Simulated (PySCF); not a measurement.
A molecule has these computed properties:

```
Property                                                                                                Value
-------------------------------------------------------------------------------------------------  ----------
dipole moment (ωB97X/def2-TZVPD, PySCF; gas phase, geometry TPSSh-D3(BJ)/def2-TZVP)                    0.36 D
highest occupied level (M06-2X/def2-TZVPD, PySCF; gas phase, geometry TPSSh-D3(BJ)/def2-TZVP)        -6.63 eV
mean static polarisability (M06-2X/def2-TZVPD, PySCF; gas phase, geometry TPSSh-D3(BJ)/def2-TZVP)  75.8 bohr³
highest occupied level (PBE/def2-TZVPD, PySCF; gas phase, geometry r2SCAN-D4/def2-TZVP)              -5.09 eV
highest occupied level (CAM-B3LYP/def2-TZVPD, PySCF; gas phase, geometry r2SCAN-D4/def2-TZVP)        -6.93 eV
dipole moment (M06-2X/def2-TZVPD, PySCF; gas phase, geometry TPSSh-D3(BJ)/def2-TZVP)                   0.12 D
mean static polarisability (PBE0/def2-TZVPD, PySCF; gas phase, geometry r2SCAN-D4/def2-TZVP)       75.5 bohr³
mean static polarisability (CAM-B3LYP/def2-TZVPD, PySCF; gas phase, geometry r2SCAN-D4/def2-TZVP)  75.5 bohr³
orbital gap (CAM-B3LYP/def2-TZVPD, PySCF; gas phase, geometry r2SCAN-D4/def2-TZVP)                    4.58 eV
```

Problem. To which candidate do these values belong?
(A) H3OSi (SMILES [O][SiH3], multiplicity 2)
(B) H4SiZn (SMILES [SiH3][ZnH])
(C) H3OSi+ (SMILES [OH+]=[SiH2])
(D) H2Si2 (SMILES [Si]=[SiH2])

Solution. D, H2Si2 (SMILES [Si]=[SiH2]). The others differ: H4SiZn (SMILES [SiH3][ZnH]) has highest occupied level -6.31 eV (PBE/def2-TZVPD, PySCF; gas phase, geometry B3LYP-D3(BJ)/def2-TZVP) and highest occupied level -8.15 eV (M06-2X/def2-TZVPD, PySCF; gas phase, geometry B3LYP-D3(BJ)/def2-TZVP); H3OSi+ (SMILES [OH+]=[SiH2]) has mean static polarisability 22.9 bohr³ (M06-2X/def2-TZVPD, PySCF; gas phase, geometry r2SCAN-D4/def2-TZVP) and highest occupied level -18.16 eV (M06-2X/def2-TZVPD, PySCF; gas phase, geometry r2SCAN-D4/def2-TZVP); H3OSi (SMILES [O][SiH3], multiplicity 2) has mean static polarisability 33.5 bohr³ (CAM-B3LYP/def2-TZVPD, PySCF; gas phase, geometry B3LYP-D3(BJ)/def2-TZVP) and mean static polarisability 33.9 bohr³ (PBE0/def2-TZVPD, PySCF; gas phase, geometry B3LYP-D3(BJ)/def2-TZVP).
